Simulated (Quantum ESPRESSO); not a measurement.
Quadrupole interaction in CdCO3

```yaml
crystal:
  lattice:
    - [2.47612, 1.42959, 5.43945]
    - [-2.47612, 1.42959, 5.43945]
    - [0.00000, -2.85918, 5.43945]
  atoms:
    - { symbol: Cd, position: [0.00000, 0.00000, 0.00000] }
    - { symbol: Cd, position: [0.50000, 0.50000, 0.50000] }
    - { symbol: C, position: [0.25000, 0.25000, 0.25000] }
    - { symbol: C, position: [0.75000, 0.75000, 0.75000] }
    - { symbol: O, position: [0.25000, 0.98937, 0.51063] }
    - { symbol: O, position: [0.75000, 0.01063, 0.48937] }
    - { symbol: O, position: [0.51063, 0.25000, 0.98937] }
    - { symbol: O, position: [0.48937, 0.75000, 0.01063] }
    - { symbol: O, position: [0.98937, 0.51063, 0.25000] }
    - { symbol: O, position: [0.01063, 0.48937, 0.75000] }
```
The geometry is a computed Materials Project entry, not a measured one. It is CdCO3 in R-3c; whether this form has been observed was not checked. Stability against distortions was not tested.

Principal values are ordered |Vxx| ≤ |Vyy| ≤ |Vzz|, η = (Vxx − Vyy)/Vzz, and C_Q = eQVzz/h is given by its size. Cores are frozen. Against all-electron runs on small test molecules, this scheme's |Vzz| missed by +9 % on C, −2 to +6 % on O. Cd had no test against all-electron runs. Where η passes 0.9 the sign of Vzz means little.

Quadrupole moments taken as inputs (sizes, barn, from the tables of PySCF and pymatgen): ¹⁷O 0.0256.

Task: What do the calculations give at each independent site (field gradients by PBE PAW (JTH datasets; density from pw.x of a modified build of Quantum ESPRESSO, gradients reconstructed from it by a script), 22.5 Ha, k-mesh 6×6×6 through Γ)?

Result: 
```csv
site,site symmetry,Vzz (a.u.),η_Q,∣C_Q∣ (MHz)
"Cd (atoms 1, 2)",-3,-0.160,0.00,–
"C (atoms 3, 4)",32,0.347,0.00,–
"O (atoms 5, 6, 7, 8, 9, 10)",2,-1.217,0.99,7.32 (¹⁷O)
```
